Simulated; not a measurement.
One stationary structure of MoS₂. All values below come from PBE (plane waves to 420 eV, PAW, scalar-relativistic).

```
CELL_PARAMETERS angstrom
      4.29019     0.00000     0.00000
     -2.14509     3.71541     0.00000
      0.00000     0.00000     5.61743
ATOMIC_POSITIONS crystal
  Mo 0.33333 0.66667 0.25000
  Mo 0.66667 0.33333 0.75000
  S  0.00000 0.00000 0.00000
  S  0.00000 0.00000 0.50000
  S  0.33333 0.66667 0.75000
  S  0.66667 0.33333 0.25000
```

Find the space group and the Wyckoff positions (tolerance 0.01 Å).

Space group P6₃/mmc (No. 194); a = b = 4.290 Å, c = 5.617 Å, α = β = 90.00°, γ = 120.00°

| atom | site | symmetry | x | y | z |
|---|---|---|---|---|---|
| Mo | 2c | -6m2 | 0.3333 | 0.6667 | 0.2500 |
| S | 2a | -3m. | 0.0000 | 0.0000 | 0.0000 |
| S | 2d | -6m2 | 0.6667 | 0.3333 | 0.2500 |

This is the AFLOW prototype AB2_hP6_194_c_ad (B8_2, as in InNi2).

Give the shortest distances between elements (the closest pairs, up to four, under 3.6 Å).

Mo–S 2.48 Å; S–S 2.81 Å.

The volume per atom is 14.92 Å³ and the band gap is zero (metallic). The density of states at the Fermi level comes out as about 1.1 states/eV/atom (0.05 eV Fermi–Dirac broadening, 13×13×8 k-mesh).

No spin polarisation in the result. A magnetic state may lie lower.

The run could not lose the symmetry of its start.

All atoms sit on sites fixed by symmetry, so only the cell could relax.

The first start was generated by placing the elements on the sites of a structure type. This cell is hypothetical: real 2H-MoS₂ (molybdenite) has the same space group, P6₃/mmc (No. 194), but is a layered semiconductor with S on other sites (4f).
